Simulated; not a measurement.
CsI in the rocksalt structure, relaxed with r2SCAN, was run in a PAW code under altered settings. All numbers are computed, without spin polarisation but where a row says otherwise.

```
Cs I
1.0
     0.00000    3.89321    3.89321
     3.89321    0.00000    3.89321
     3.89321    3.89321    0.00000
Cs I
1 1
Direct
  0.00000 0.00000 0.00000
  0.50000 0.50000 0.50000
```

The base run's other keys:
```yaml
kpoints:
  mp_grid: { grid: [4, 4, 4] }
hamiltonian:
  xc: hse06
scf:
  occupations: { method: fixed }
  n_extra_bands: 4
```

It takes 10 iterations with 2277 plane waves at 420 eV and 8 k points, and leaves a mean stress of +0.11 GPa. The gap over this mesh is 4.886 eV.

Outcomes, with energy and stress as changes against the base:
```tsv
setting	outcome	ΔF (meV/atom)	Δ mean stress (GPa)	gap on the mesh (eV)	iterations
PBE hybrid, exx coeff 0.15, omega 0.2078 1/Å	converged	–	+0.1	4.497	9
scf.exx.singularity: regularized	converged	+1.6	0.0	4.886	10
```
A dash marks a value that wasn't obtained or can't be compared. Stress is positive in compression.

- PBE hybrid, exx coeff 0.15, omega 0.2078 1/Å. That is 15 % exact exchange, screened with ω = 0.2078 1/Å, against HSE06's 25 % screened at 0.208 1/Å. The mean stress moves by +0.1 GPa and the gap on the mesh by -0.389 eV (to 4.497). Totals of different functionals aren't comparable.
- scf.exx.singularity: regularized. The free energy moves by +1.6 meV an atom, the mean stress by 0.0 GPa and the gap on the mesh by 0.000 eV (to 4.886). 

No spin-orbit coupling is included; it can move band edges with weight on the heavy atoms by tenths of an eV.

The program warns that its thresholds are loose for a hybrid's stress.

The meshes of the hybrids are coarse, so their gaps aren't converged to the digits shown.

Cost: 3 timed runs behind this (inputs of 2 atoms) needed 83 to 95 s of wall time each, on 4 threads (processor not recorded). Among them: HSE06 single point, 95 s. Launch command: `dft run input.yaml --threads 4 --pin off --max-ram 3686MiB --backend cpu --events-out ev --progress --plain --runs-dir out`. The program was a development build.
